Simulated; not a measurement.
Starting cell, Ca$_{3}$BiN (anti-perovskite):

```
Ca3BiN
1.0
    4.88522     0.00000     0.00000
    0.00000     4.88522     0.00000
    0.00000     0.00000     4.88522
Ca Bi N
3 1 1
Cartesian
  2.44261   0.00000   2.44261
  0.00000   2.44261   2.44261
  2.44261   2.44261   0.00000
  0.00000   0.00000   0.00000
  2.44261   2.44261   2.44261
```

Two-dimensional scan of atom 5 (N, nearest neighbour Ca at 2.443 Å; its periodic images, 4.9 Å or more away, move with it): u runs along (1.000, 0.000, 0.000), v along (0.000, 1.000, 0.000) (Cartesian). Cell and other atoms are fixed.

These are r2SCAN (plane waves to 500 eV, PAW, scalar-relativistic) values and carry that method's errors. k mesh 6×6×6 (Γ-centred), Fermi-Dirac smearing 0.05 eV. Energies are smeared free energies. Ca3BiN was relaxed with its symmetry unable to fall. Spin-orbit coupling is left out, though Bi is heavy. ΔE is measured from the undisplaced structure. Axes are in Å.

### Question
What ΔE (meV/cell) does the calculation give at all points of the grid u = -0.370, -0.185, 0.000, 0.185, 0.370 by v = -0.370, -0.185, 0.000, 0.185, 0.370?

### Answer
ΔE (meV/cell), with u across and v down:

```
v \ u   -0.370  -0.185  0.000  0.185  0.370
------  ------  ------  -----  -----  -----
-0.370     709     463    403    463    709
-0.185     463     161     83    161    463
0.000      403      83      0     83    403
0.185      463     161     83    161    463
0.370      709     463    403    463    709
```

(A displaced cell: forces are minus the slopes of the energy, force constants its curvatures, and phonons follow from these.)
